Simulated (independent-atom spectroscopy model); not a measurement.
**X-ray reflectivity of C / Ru / GaAs**

Calculated: specular X-ray reflectivity by Parratt recursion with Névot-Croce roughness and Henke factors; no beam divergence or background; θ is the grazing angle of incidence, not 2θ. Photon energy 8047.8 eV; layers from the top.

| layer | density (g/cm³) | thickness (nm) | roughness of its top (nm) |
| --- | --- | --- | --- |
| C | 2.07 | 21.9 | 0.36 |
| Ru | 10.71 | 2 | 0.28 |
| GaAs | 5.32 | substrate | 0.67 |

```tsv
θ (°)	log₁₀ R
0.09	0.00
0.13	0.00
0.17	0.00
0.21	-0.01
0.25	-0.06
0.29	-0.09
0.33	-0.44
0.37	-0.96
0.41	-1.25
0.45	-1.13
0.49	-1.19
0.53	-1.48
0.57	-1.77
0.61	-1.69
0.65	-1.62
0.69	-1.75
0.73	-2.04
0.77	-2.16
0.81	-2.04
0.85	-2.04
0.89	-2.22
0.93	-2.48
0.97	-2.50
1.01	-2.40
1.05	-2.45
1.09	-2.66
1.13	-2.89
1.17	-2.85
1.21	-2.77
1.25	-2.85
1.29	-3.09
1.33	-3.30
1.37	-3.22
1.41	-3.15
1.45	-3.26
1.49	-3.53
1.53	-3.72
1.57	-3.61
1.61	-3.54
1.65	-3.65
1.69	-3.95
1.73	-4.14
1.77	-3.99
1.81	-3.90
1.85	-4.00
1.89	-4.30
1.93	-4.52
1.97	-4.34
2.01	-4.21
2.05	-4.28
```

The reflectivity stays below one half from 0.33° on. Away from its ends the grid shows 9 minima deeper than 0.02 in log₁₀ R, and log₁₀ R is -4.3 at 2.05°.
